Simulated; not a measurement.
A run. Input:

Input:
```yaml
crystal:
  lattice:
    - [3.79, 0.0, 0.0]
    - [0.0, 3.79, 0.0]
    - [0.0, 0.0, 4.661]
  atoms:
    - { symbol: C, position: [0.849417, 0.349417, 0.365946] }
    - { symbol: C, position: [0.150583, 0.650583, 0.365946] }
    - { symbol: C, position: [0.150583, 0.349417, 0.865946] }
    - { symbol: C, position: [0.849417, 0.650583, 0.865946] }
    - { symbol: C, position: [0.650583, 0.849417, 0.634054] }
    - { symbol: C, position: [0.349417, 0.150583, 0.634054] }
    - { symbol: C, position: [0.349417, 0.849417, 0.134054] }
    - { symbol: C, position: [0.650583, 0.150583, 0.134054] }
    - { symbol: C, position: [0.0, 0.0, 0.5] }
    - { symbol: C, position: [0.5, 0.5, 0.0] }
    - { symbol: C, position: [0.5, 0.5, 0.5] }
    - { symbol: C, position: [0.0, 0.0, 0.0] }
kpoints:
  mp_grid: { grid: [6, 6, 5] }
basis: { xc_grid: 2 }
hamiltonian:
  xc: pbe
  pseudopotentials: { kind: paw }
scf:
  occupations: { method: gaussian, width: 0.05 }
relax:
  f_tol: 0.02
  max_steps: 150
  cell: {}
output: { eigenvalues: true }
```

Output (shortened):

```
Pseudopotential: C, paw, valence charge 4
Functional definition: PBE
Crystal: 12 atoms, lattice volume = 66.951 Å³
Basis set: ecut = 420 eV, 1303 PW (Γ), exchange–correlation on 54×54×64 points (8 copies of the dense FFT grid, shifted against one another)
Bands: 36, of which v1, the nominal top of the filled ones, is band 24 counted from 1 (23 counted from 0)
Symmetry: 16 space group operations
Space group: P42/ncm (ITA 138), of the structure as read, at distance tolerance 4.1e-5 Å
k-points: 30 of 180
SCF 1 converged in 6 iterations: F = -2993.769042 eV  dr2 = 1.22e-8
relax step   1: F+E_penalty+E_count = -2993.76904193 eV  Δ(F+E_penalty+E_count) = +0.000e0 eV  max|allowed force component| = 4.156e-1 eV/Å  Δτ_max = 0.0000 Å  P = +20.488 GPa  Ω = 66.951 Å³  (6 SCF iters, dr2 threshold 1.00e-7 eV, accepted)
Crystal: 12 atoms, lattice volume = 68.092 Å³
Basis set: ecut = 420 eV, 1321 PW (Γ), exchange–correlation on 54×54×64 points (8 copies of the dense FFT grid, shifted against one another)
SCF 2 converged in 5 iterations: F = -2998.006834 eV  dr2 = 1.03e-7
relax step   2: F+E_penalty+E_count = -2998.00683410 eV  Δ(F+E_penalty+E_count) = -4.238e0 eV  max|allowed force component| = 6.927e-1 eV/Å  Δτ_max = 0.0097 Å  P = +12.430 GPa  Ω = 68.092 Å³  energy of the carried Pulay correction = -6.870e-3 eV  (5 SCF …
Crystal: 12 atoms, lattice volume = 68.542 Å³
the search or the solves at the SCF's close seem to have found levels that the self-consistency loop had missed (the run counts 2) …
SCF 3 converged in 5 iterations: F = -3001.635362 eV  dr2 = 8.17e-7
relax step   3: F+E_penalty+E_count = -3001.63536154 eV  Δ(F+E_penalty+E_count) = -3.629e0 eV  max|allowed force component| = 8.548e-1 eV/Å  Δτ_max = 0.0130 Å  P = +10.185 GPa  Ω = 68.542 Å³  energy of the carried Pulay correction = -9.545e-3 eV  (5 SCF …
Crystal: 12 atoms, lattice volume = 68.845 Å³
Basis set: ecut = 420 eV, 1309 PW (Γ), exchange–correlation on 54×54×64 points (8 copies of the dense FFT grid, shifted against one another)
the search or the solves at the SCF's close seem to have found levels that the self-consistency loop had missed (the run counts 1) …
SCF 4 converged in 5 iterations: F = -3004.531392 eV  dr2 = 6.46e-7
relax step   4: F+E_penalty+E_count = -3004.53139196 eV  Δ(F+E_penalty+E_count) = -2.896e0 eV  max|allowed force component| = 7.856e-1 eV/Å  Δτ_max = 0.0199 Å  P = +9.349 GPa  Ω = 68.845 Å³  energy of the carried Pulay correction = -1.134e-2 eV  (5 SCF iters, …
Crystal: 12 atoms, lattice volume = 69.489 Å³
Basis set: ecut = 420 eV, 1343 PW (Γ), exchange–correlation on 54×54×64 points (8 copies of the dense FFT grid, shifted against one another)
SCF 5 converged in 5 iterations: F = -3006.474111 eV  dr2 = 1.86e-7
relax step   5: F+E_penalty+E_count = -3006.47411131 eV  Δ(F+E_penalty+E_count) = -1.943e0 eV  max|allowed force component| = 5.086e-1 eV/Å  Δτ_max = 0.0227 Å  P = +6.618 GPa  Ω = 69.489 Å³  energy of the carried Pulay correction = -1.512e-2 eV  (5 SCF iters, …
Crystal: 12 atoms, lattice volume = 69.915 Å³
Basis set: ecut = 420 eV, 1351 PW (Γ), exchange–correlation on 54×54×64 points (8 copies of the dense FFT grid, shifted against one another)
SCF 6 converged in 5 iterations: F = -3007.544657 eV  dr2 = 1.90e-7
relax step   6: F+E_penalty+E_count = -3007.54465668 eV  Δ(F+E_penalty+E_count) = -1.071e0 eV  max|allowed force component| = 2.745e-1 eV/Å  Δτ_max = 0.0193 Å  P = +3.685 GPa  Ω = 69.915 Å³  energy of the carried Pulay correction = -1.761e-2 eV  (5 SCF iters, …
Crystal: 12 atoms, lattice volume = 70.533 Å³
Basis set: ecut = 420 eV, 1361 PW (Γ), exchange–correlation on 54×54×64 points (8 copies of the dense FFT grid, shifted against one another)
the search or the solves at the SCF's close seem to have found levels that the self-consistency loop had missed (the run counts 1) …
SCF 7 converged in 6 iterations: F = -3007.773441 eV  dr2 = 7.58e-11
relax step   7: F+E_penalty+E_count = -3007.77344069 eV  Δ(F+E_penalty+E_count) = -2.288e-1 eV  max|allowed force component| = 7.203e-2 eV/Å  Δτ_max = 0.0178 Å  P = -0.069 GPa  Ω = 70.533 Å³  energy of the carried Pulay correction = -2.118e-2 eV  (6 SCF …
Crystal: 12 atoms, lattice volume = 70.507 Å³
SCF 8 converged in 6 iterations: F = -3007.774169 eV  dr2 = 1.80e-12
relax step   8: F+E_penalty+E_count = -3007.77416895 eV  Δ(F+E_penalty+E_count) = -7.283e-4 eV  max|allowed force component| = 9.950e-3 eV/Å  Δτ_max = 0.0011 Å  P = +0.057 GPa  Ω = 70.507 Å³  energy of the carried Pulay correction = -2.104e-2 eV  (6 SCF …
Crystal: 12 atoms, lattice volume = 70.515 Å³
SCF 9 converged in 6 iterations: F = -3007.774138 eV  dr2 = 8.77e-13
relax step   9: F+E_penalty+E_count = -3007.77413779 eV  Δ(F+E_penalty+E_count) = +3.116e-5 eV  max|allowed force component| = 5.802e-4 eV/Å  Δτ_max = 0.0002 Å  P = +0.014 GPa  Ω = 70.515 Å³  energy of the carried Pulay correction = -2.108e-2 eV  (6 SCF …
Crystal: 12 atoms, lattice volume = 70.515 Å³
Basis set: ecut = 420 eV, 1361 PW (Γ), exchange–correlation on 48×48×90 points (8 copies of the dense FFT grid, shifted against one another)
SCF 10 converged in 6 iterations: F = -3008.348566 eV  dr2 = 3.09e-11
relax step  10: F+E_penalty+E_count = -3008.34856576 eV  Δ(F+E_penalty+E_count) = -5.744e-1 eV  max|allowed force component| = 2.667e-2 eV/Å  Δτ_max = 0.0000 Å  P = +5.579 GPa  Ω = 70.515 Å³  stress off target by 1.57e1 GPa  SCF on the basis re-selected at …
Crystal: 12 atoms, lattice volume = 71.316 Å³
Basis set: ecut = 420 eV, 1377 PW (Γ), exchange–correlation on 48×48×90 points (8 copies of the dense FFT grid, shifted against one another)
the search or the solves at the SCF's close seem to have found levels that the self-consistency loop had missed (the run counts 1) …
SCF 11 converged in 6 iterations: F = -3008.399291 eV  dr2 = 6.52e-11
relax step  11: F+E_penalty+E_count = -3008.39929145 eV  Δ(F+E_penalty+E_count) = -5.073e-2 eV  max|allowed force component| = 1.062e-2 eV/Å  Δτ_max = 0.0028 Å  P = +0.924 GPa  Ω = 71.316 Å³  energy of the carried Pulay correction = -5.071e-3 eV  (6 SCF …
Crystal: 12 atoms, lattice volume = 71.476 Å³
Basis set: ecut = 420 eV, 1385 PW (Γ), exchange–correlation on 48×48×90 points (8 copies of the dense FFT grid, shifted against one another)
the search or the solves at the SCF's close seem to have found levels that the self-consistency loop had missed (the run counts 1) …
SCF 12 converged in 6 iterations: F = -3008.399243 eV  dr2 = 2.38e-12
relax step  12: F+E_penalty+E_count = -3008.39924322 eV  Δ(F+E_penalty+E_count) = +4.823e-5 eV  max|allowed force component| = 1.356e-3 eV/Å  Δτ_max = 0.0005 Å  P = +0.041 GPa  Ω = 71.476 Å³  energy of the carried Pulay correction = -6.120e-3 eV  (6 SCF …
Crystal: 12 atoms, lattice volume = 71.483 Å³
SCF 13 converged in 7 iterations: F = -3008.399193 eV  dr2 = 1.24e-14
relax step  13: F+E_penalty+E_count = -3008.39919298 eV  Δ(F+E_penalty+E_count) = +5.025e-5 eV  max|allowed force component| = 5.130e-4 eV/Å  Δτ_max = 0.0000 Å  P = -0.001 GPa  Ω = 71.483 Å³  energy of the carried Pulay correction = -6.172e-3 eV  (7 SCF …
Crystal: 12 atoms, lattice volume = 71.483 Å³
SCF 14 converged in 6 iterations: F = -3008.406158 eV  dr2 = 3.36e-13
relax step  14: F+E_penalty+E_count = -3008.40615793 eV  Δ(F+E_penalty+E_count) = -6.965e-3 eV  max|allowed force component| = 7.930e-4 eV/Å  Δτ_max = 0.0000 Å  P = +0.054 GPa  Ω = 71.483 Å³  stress off target by 2.05e-1 GPa  SCF on the basis re-selected at …
Crystal: 12 atoms, lattice volume = 71.493 Å³
SCF 15 converged in 7 iterations: F = -3008.406109 eV  dr2 = 2.38e-14
relax step  15: F+E_penalty+E_count = -3008.40610887 eV  Δ(F+E_penalty+E_count) = +4.906e-5 eV  max|allowed force component| = 1.896e-4 eV/Å  Δτ_max = 0.0001 Å  P = +0.002 GPa  Ω = 71.493 Å³  energy of the carried Pulay correction = -5.995e-5 eV  (7 SCF …
Crystal: 12 atoms, lattice volume = 71.493 Å³
SCF 16 converged in 7 iterations: F = -3008.406136 eV  dr2 = 9.40e-16
relax step  16: F+E_penalty+E_count = -3008.40613649 eV  Δ(F+E_penalty+E_count) = -2.762e-5 eV  max|allowed force component| = 1.989e-4 eV/Å  Δτ_max = 0.0000 Å  P = +0.002 GPa  Ω = 71.493 Å³  stress off target by 4.06e-3 GPa  SCF on the basis re-selected at …
SCF converged after 7 iterations
Stability not checked: this state was not tested for a lower state beside it, because too few of the mixer's solves of this state at the end of the SCF gave a …
Free energy (F): -3008.406136 eV
Harris-Foulkes:  -3008.406136 eV  (|F-HF|=4.55e-13)
Internal energy: -3008.406136 eV  (E = F + TS)
E sigma→0 (E₀):  -3008.406136 eV
Fermi energy:    13.237607 eV
--- Per-component energies (eV) ---
  E_band       = 175.268383
  E_kinetic    = 1099.700674
  E_local      = -836.727022  (includes V_loc(G=0)·N_el)
  E_nonlocal   = 320.712136
  E_hartree    = 196.955656
  E_xc         = -582.973635
  E_vxc        = -723.490009  (∫ρ·V_xc dr)
  E_paw        = -1189.794936  (= ΣΔE_a)
  E_vpaw       = -78.838804  (= ΣTr[D̂ρ^β])
  E_aug_tail   = 0.000095  (compensation charges beyond the density's cutoff)
  E_ewald      = -2016.279105
  E_smearing   =  0.000000  (= −TS)
  E_closure    = 0.000000  (closes the sum)
  Σ components = -3008.406136   (vs F -3008.406136, Δ=0.00e0)
--- Forces (eV/Å), atoms counted from 1 ---
  atom   1  C      0.00017882     0.00017882    -0.00019886
  atom   2  C     -0.00017882    -0.00017882    -0.00019886
  atom   3  C     -0.00017882     0.00017882    -0.00019886
  atom   4  C      0.00017882    -0.00017882    -0.00019886
  atom   5  C     -0.00017882     0.00017882     0.00019886
  atom   6  C      0.00017882    -0.00017882     0.00019886
  atom   7  C      0.00017882     0.00017882     0.00019886
  atom   8  C     -0.00017882    -0.00017882     0.00019886
  atom   9  C      0.00000000     0.00000000     0.00000000
  atom  10  C      0.00000000     0.00000000     0.00000000
  atom  11  C      0.00000000     0.00000000     0.00000000
  atom  12  C      0.00000000     0.00000000     0.00000000
  max |Σ_I F_I| component: 3.47e-17 eV/Å
--- Stress (GPa, compression-positive) ---
        0.001594       0.000000       0.000000
        0.000000       0.001594       0.000000
        0.000000       0.000000       0.004055
  P = ⅓ Tr σ = 0.0024 GPa (0.024 kbar)
--- Band table (eV; the first three rows and the last of 30) ---
  k-point 0: bands = ["-8.6573", "-6.4391", "-4.4690", "0.0352", "0.0352", "0.1874", "1.0579", "1.9547", "2.4840", "2.4840", "3.4719", "4.6399", "5.1939", "5.7187", "5.9229", "6.4771", "6.4771", "7.9311", "7.9311", "8.5352", "8.7533", "9.1850", "9.1850", …
  k-point 1: bands = ["-8.5381", "-6.9036", "-3.7939", "0.0531", "0.0531", "0.2941", "0.4342", "1.6501", "2.4209", "2.4209", "3.3582", "4.6034", "5.1050", "6.3894", "6.5701", "6.5701", "6.7879", "8.0102", "8.0102", "8.1644", "8.5867", "9.0846", "9.0846", …
  k-point 2: bands = ["-8.1846", "-7.6159", "-2.4678", "-0.9555", "0.0833", "0.0833", "0.6064", "1.0922", "2.3219", "2.3219", "3.5094", "3.9582", "6.1158", "6.7133", "6.7133", "7.2416", "7.2488", "7.9001", "8.2088", "8.2088", "8.5672", "8.8584", "8.8584", …
  k-point 29: bands = ["-4.1179", "-4.1179", "-3.3895", "-3.3895", "-2.9123", "-2.9123", "-1.9166", "-1.9166", "2.1584", "2.1584", "3.5486", "3.5486", "4.1079", "4.1079", "5.5822", "5.5822", "9.9744", "9.9744", "10.3400", "10.3400", "10.3711", "10.3711", …
--- Relaxed structure (13 steps of the walk, 13 accepted, 3 SCFs on fresh bases) ---
  F+E_penalty+E_count = -3008.40613649 eV   max|allowed force component| = 1.989e-4 eV/Å   (the final SCF, on the basis selected at the relaxed cell)
  cell:  # Å, volume = 71.4931 Å³
    - [3.4270006591702327, 0.0, 0.0]
    - [0.0, 3.4270006591702327, 0.0]
    - [0.0, 0.0, 6.087457776735787]
  atoms:
    - { symbol: C, position: [0.8317809905590071, 0.33178099055900706, 0.3597579346125959] }
    - { symbol: C, position: [0.16821900944099288, 0.6682190094409929, 0.3597579346125959] }
    - { symbol: C, position: [0.16821900944099288, 0.33178099055900706, 0.859757934612596] }
    - { symbol: C, position: [0.8317809905590071, 0.6682190094409929, 0.859757934612596] }
    - { symbol: C, position: [0.6682190094409929, 0.8317809905590071, 0.6402420653874038] }
    - { symbol: C, position: [0.33178099055900706, 0.16821900944099288, 0.6402420653874038] }
    - { symbol: C, position: [0.33178099055900706, 0.8317809905590071, 0.14024206538740397] }
    - { symbol: C, position: [0.6682190094409929, 0.16821900944099288, 0.14024206538740397] }
    - { symbol: C, position: [0.0, -1.3394593132482248e-19, 0.49999999999999994] }
    - { symbol: C, position: [0.5, 0.5, 0.0] }
    - { symbol: C, position: [0.5, 0.5, 0.49999999999999994] }
    - { symbol: C, position: [0.0, -1.3394593132482255e-19, 0.0] }
```

Cost: roughly 60 core-seconds on shared cores.

Space group P4_2/ncm. The start of the workflow was typed in or built on a structure type; neither database checked (COD, Materials Project) lists it. It is not the phase usual at ambient conditions (space group No. 194, 227). Symmetry was held in the PBE relaxation; whether a distortion lowers the energy is not shown.

Potentials: the later of the program's two PAW sets.

The program is a plane-wave DFT code.
